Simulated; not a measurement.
ZrAl₃:
```cif
data_Al3Zr
_chemical_formula_sum 'Zr1 Al3'
_space_group_name_H-M_alt 'P 1'
_space_group_IT_number 1
_cell_length_a 4.10420
_cell_length_b 4.10420
_cell_length_c 4.10420
_cell_angle_alpha 90.000
_cell_angle_beta 90.000
_cell_angle_gamma 90.000
loop_
_space_group_symop_operation_xyz
  'x, y, z'
loop_
_atom_site_label
_atom_site_type_symbol
_atom_site_fract_x
_atom_site_fract_y
_atom_site_fract_z
_atom_site_occupancy
Zr1 Zr 0.00000 0.00000 0.00000 1
Al1 Al 0.00000 0.50000 0.50000 1
Al2 Al 0.50000 0.00000 0.50000 1
Al3 Al 0.50000 0.50000 0.00000 1
```

This is the PBE-relaxed structure.

Problem. All from plane-wave PAW PBE, unless another level is named. Give the formation energy from the elements (no fitted shifts).

Solution. -0.46 eV/atom.

Problem. Predict the density of states at the Fermi level.

Solution. 0.47 states/eV per atom (mean over ±0.08 eV).

Problem. Next, the gap with spin–orbit coupling?

Solution. none (metallic).

Space group Pm-3m (Cu3Au type). The workflow started from a Materials Project entry (that database holds measured and hypothetical structures alike); the Crystallography Open Database copy checked does not list it. COD files the formula under space group No. 139, so this cell is another polymorph or a model. With Zr and Al taken as one species the cell has the higher symmetry Fm-3m, so it may be an ordered model of a mixed-site phase. Whether it is the stable phase at ambient conditions was not checked. The PBE relaxation kept the symmetry of its start; phonons on a q-mesh show no instability. No spin polarisation was allowed. The references are the lowest solids computed at this level, not always the standard phases. Spin–orbit coupling is left out wherever it is not named.

Potentials: the later of the program's two PAW sets.
